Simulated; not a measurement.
## Notes on a calculation: AcSn3 in the BiF3-type structure

Computed with an electronic-structure code (plane waves, PAW, 600 eV cutoff): PBEsol, scalar-relativistic, no spin polarisation, Γ-centred 8×8×8 mesh, 0.05 eV Gaussian smearing; PAW files: the program's generated set soft_2.

The cell came from substitution into a structure type; no database entry of this phase was matched, which doesn't show that none exists.

The first cell:

```yaml
crystal:
  lattice:
    - [0.00000, 4.01665, 4.01665]
    - [4.01665, 0.00000, 4.01665]
    - [4.01665, 4.01665, 0.00000]
  atoms:
    - { symbol: Ac, position: [0.00000, 0.00000, 0.00000] }
    - { symbol: Sn, position: [0.50000, 0.50000, 0.50000] }
    - { symbol: Sn, position: [0.25000, 0.25000, 0.25000] }
    - { symbol: Sn, position: [0.75000, 0.75000, 0.75000] }
```

The first steps of the search for zero pressure:

| run | level | k-mesh | kind | V (Å³/atom) | P (GPa) | gap on the mesh (eV) |
| --- | --- | --- | --- | --- | --- | --- |
| 1 | PBEsol | 8×8×8 | fixed cell | 32.40 | -3.6 | metal |
| 2 | PBEsol | 8×8×8 | fixed cell | 31.63 | -2.7 | metal |

Q: At which volume does PBEsol reach zero pressure?

A: 29.78 Å³/atom, about 8.1 % under the start.

The steps that followed:

| run | level | k-mesh | kind | V (Å³/atom) | P (GPa) | E − E(final) (meV/atom) | gap on the mesh (eV) |
| --- | --- | --- | --- | --- | --- | --- | --- |
| 3 | PBEsol | 8×8×8 | fixed cell | 30.05 | -0.5 | 0.4 | metal |
| 4 | PBEsol | 8×8×8 | fixed cell | 29.78 | 0.0 | 0.0 | metal |

The final structure (symmetry read at 0.01 Å). It takes space group Fm-3m (No. 225, cubic). The conventional cell has a = 7.810 Å, b = 7.810 Å, c = 7.810 Å, α = 90.00°, β = 90.00°, γ = 90.00°. Ac (site symmetry m-3m) has 8 Sn at 3.38 Å as nearest neighbours. Sn (site symmetry m-3m) has 8 Sn at 3.38 Å as nearest neighbours. Sn (site symmetry -43m) is surrounded by 4 Ac at 3.38 Å and 4 Sn at 3.38 Å. (Shells end 15 % past the nearest neighbour.)

At the final geometry the gap, band path included, is zero (metallic). The equation of state gives B0 = 51 GPa and B0′ = 4.5. Against the elements' standard states, run alike and uncorrected, the formation energy is -0.29 eV/atom. The runs in the table took roughly 1.3 core-minutes.

**Reading the result.**

The calculation's cell holds 63 valence electrons, an odd number. Without magnetic order each band takes two, so one stays part-filled and the crystal must be a metal.

For elements this heavy, spin–orbit coupling would shift levels and gaps; it isn't included here.
